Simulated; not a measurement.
A scan (energy against volume; even scaling of the relaxed cell, symmetry kept) gave these values. Computed with PBEsol (plane waves to 420 eV, PAW, scalar-relativistic).

The bulk modulus at fixed cell shape B₀ (third-order Birch-Murnaghan fit) is 204 GPa and the pressure derivative B₀′ (fit) comes out as 4.3. The equilibrium volume of the fit is 14.47 Å³/atom.

**Question.** Of these crystals, all scanned alike, which one is it?
A. LaTaO₄ (space group Cmc2_1)
B. WP₂ (space group Cmc2_1)
C. PbTe (NiAs type)

**Answer.** B, WP₂ (space group Cmc2_1). The others have, for the bulk modulus at fixed cell shape: LaTaO4 145 GPa, PbTe 43.6 GPa

All were relaxed with their symmetry unable to fall. At this level the bands of PbTe touch or barely overlap. LaTaO4 is run without spin polarisation. Spin-orbit coupling is left out. The relaxation of PbTe began in Pnma and ended in this group. This structure of PbTe comes from the Materials Project and wasn't matched to a measured cell, so whether it has been observed is unchecked; the measured ambient cells at hand have space group No. 225. WP2 is run without spin polarisation. With the shape held, the modulus is that of even scaling; a crystal free to change shape is softer.

(A scan under strain: stresses follow from slopes of the energy per volume, elastic moduli from its curvatures.)
